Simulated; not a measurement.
**Question.** Each is relaxed and computed with an electronic-structure code at the r²SCAN level (PAW). Which is the only metal?
A) Si3N4, Fd-3m (Si on 16c, Si on 8b, N on 32e)
B) TaSi2, MoSi2 or CaC2 type
C) SiO2, P3_121 (Si on 3b, O on 6c)
D) SiC, P6_422 (Si on 3c, C on 3d)

**Answer.** B, TaSi2, MoSi2 or CaC2 type. TaSi2: metal; SiO2: gap 6.60 eV (indirect); Si3N4: gap 4.03 eV; SiC: gap 1.18 eV (indirect). Constructed cells (a structure type filled with these elements, in neither database checked): TaSi2, MoSi2 or CaC2 type. Typed or built starts, not in the databases checked: SiC, P6_422 (Si on 3c, C on 3d). Not the usual ambient phase: Si3N4, Fd-3m (the high-pressure spinel); TaSi2 in this tetragonal type (usually hexagonal, CrSi2 type); SiC, P6_422 (Si on 3c, C on 3d). All cells were relaxed under the symmetry of their starts (and spin orders); stability against distortions was not tested throughout. Rows with no word on spin ran without spin polarisation. Spin–orbit coupling is left out wherever it is not named.

Potentials: the later of the program's two PAW sets.
